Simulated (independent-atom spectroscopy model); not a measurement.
**Li₃V₂O₄F₄: X-ray fluorescence**

Material: Li₃V₂O₄F₄, density 3.135 g/cm³ (from a DFT-relaxed cell). Calculated with the Sherman equation for a thick sample under monochromatic light: primary fluorescence only, ideal detector. Only a fixed set of main lines is modelled (Kα, Kβ; from Sc Lℓ, Lη, Lα, Lβ1-4,6,15, Lγ1-3; from Gd Mα and Mβ, which are rough), and Siegbahn partners within 80 eV are merged at their weighted mean. Lines under 1 keV or 0.3 % are left out.

Conditions: 40 keV photons, incidence 60°, take-off 40° from the surface.

| energy (keV) | assignment | relative intensity | depth (μm) |
| --- | --- | --- | --- |
| 4.950 | V Kα1,2 | 100.0 | 30 |
| 5.427 | V Kβ1,3 | 17.1 | 38 |

The depth is the 1/e sampling depth of each line in this geometry.

No peak is listed for Li, O, F: its lines are not excited, lie outside the range or fall under the cut.
